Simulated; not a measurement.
The relaxed structure here is a generated cell of SnSe: the first start was made by placing the elements on the sites of a structure type, and the end was not matched to a known phase here, so it may be hypothetical. Known forms of SnSe include space group No. 62.

The end point of a relaxation of SnSe. Calculation: PBEsol (plane waves to 420 eV, PAW, scalar-relativistic).

```
CELL_PARAMETERS angstrom
      3.76562     0.00000     0.00000
      0.00000     3.76562     0.00000
      0.00000     0.00000     8.21023
ATOMIC_POSITIONS crystal
  Sn 0.00000 0.50000 0.00000
  Sn 0.50000 0.00000 0.50000
  Se 0.00000 0.00000 0.25000
  Se 0.00000 0.00000 0.75000
```

### Question
Determine the symmetry and give the standard cell with its independent sites.

### Answer
Space group P4₂/mmc (No. 131); a = b = 3.766 Å, c = 8.210 Å, α = β = γ = 90.00°

```json
[
 {"atom": "Sn", "site": "2c", "symmetry": "mmm.", "x": "0.0000", "y": "0.5000", "z": "0.0000"},
 {"atom": "Se", "site": "2e", "symmetry": "-4m2", "x": "0.0000", "y": "0.0000", "z": "0.2500"}
]
```

### Question
Give the shortest distances between elements (the closest pairs, up to four, under 3.6 Å).

### Answer
Se–Sn 2.79 Å.

| Property | Result |
|---|---|
| Volume per atom | 29.11 Å³ |
| Band gap | zero (metallic) |
| Density of states at the Fermi level | about 0.54 states/eV/atom (0.05 eV Fermi–Dirac broadening, 12×12×6 k-mesh) |

No spin polarisation in the result.

The run could not lower the symmetry of its start; a shaken copy of this end point relaxes with PBEsol to Pm (No. 6) at a tolerance of 0.01 Å, Pmm2 (No. 25) at 0.1 Å, 0.16 eV/atom lower.
